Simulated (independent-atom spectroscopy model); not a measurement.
Calculated: angle-resolved photoelectron peak ratio of a uniform film on a substrate, with effective attenuation lengths from TPP-2M inelastic mean free paths (nominal band gaps) corrected for elastic scattering by the single-scattering albedo, Dirac-Hartree-Slater cross sections, magic-angle geometry in the dipole approximation. Angles are from the surface normal. Film MoSe₂ (6.32 g/cm³) on Al₂O₃ (3.95 g/cm³), photon energy 5414.7 eV, peaks Mo 2p3/2 (film) and Al 1s (substrate).

Attenuation lengths: 3.98 nm for the film peak in the film, 5.13 nm for the substrate peak in the film and 6.94 nm in the substrate.

Q: The model is R = R∞·[1 − exp(−d/(L_f cos θ))]/exp(−d/(L_s cos θ)), with L_f and L_s the lengths of the film and substrate peaks in the film, and R∞ = 0.7910 the ratio of the two bulk signals. How thick is the film?

```
emission angle (°)  film/substrate ratio
                 0                0.0903
                10                0.0917
                20                0.0963
                30                 0.105
                40                 0.119
                45                 0.129
                50                 0.143
                55                 0.161
```

A: d = 0.44 nm. At normal emission 1 − exp(−d/L_f) = 0.105 and exp(−d/L_s) = 0.918, which gives R ≈ 0.0903.
